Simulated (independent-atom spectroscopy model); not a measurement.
X-ray reflectivity of HfN / Nb / Hf / Si

Model calculation of the specular X-ray reflectivity by Parratt recursion with Névot-Croce roughness and Henke factors; no beam divergence or background; θ is the grazing angle of incidence, not 2θ. Photon energy 8047.8 eV; layers from the top.

| layer | density (g/cm³) | thickness (nm) | roughness of its top (nm) |
| --- | --- | --- | --- |
| HfN | 13.4 | 47.8 | 0.62 |
| Nb | 8.21 | 49 | 0.17 |
| Hf | 11.37 | 26 | 0.93 |
| Si | 2.33 | substrate | 0.28 |

(θ (°), log₁₀ R): (0.060, -0.01), (0.070, -0.01), (0.080, -0.01), (0.090, -0.01), (0.100, -0.01), (0.110, -0.02), (0.120, -0.02), (0.130, -0.02), (0.140, -0.02), (0.150, -0.02), (0.160, -0.02), (0.170, -0.03), (0.180, -0.03), (0.190, -0.03), (0.200, -0.03), (0.210, -0.03), (0.220, -0.04), (0.230, -0.04), (0.240, -0.04), (0.250, -0.04), (0.260, -0.04), (0.270, -0.05), (0.280, -0.05), (0.290, -0.05), (0.300, -0.06), (0.310, -0.06), (0.320, -0.06), (0.330, -0.07), (0.340, -0.07), (0.350, -0.08), (0.360, -0.08), (0.370, -0.09), (0.380, -0.09), (0.390, -0.10), (0.400, -0.11), (0.410, -0.12), (0.420, -0.14), (0.430, -0.16), (0.440, -0.19), (0.450, -0.24), (0.460, -0.32), (0.470, -0.43), (0.480, -0.53), (0.490, -0.65), (0.500, -0.77), (0.510, -0.80), (0.520, -0.88), (0.530, -1.00), (0.540, -1.11), (0.550, -1.11), (0.560, -1.12), (0.570, -1.15), (0.580, -1.34), (0.590, -1.40), (0.600, -1.44), (0.610, -1.43), (0.620, -1.35), (0.630, -1.48), (0.640, -1.61), (0.650, -1.69)

The reflectivity stays below one half from 0.46° on. Away from its ends the grid shows 1 minimum deeper than 0.02 in log₁₀ R, and log₁₀ R is -1.7 at 0.65°. Above the critical angle this step would barely resolve the fastest fringes.
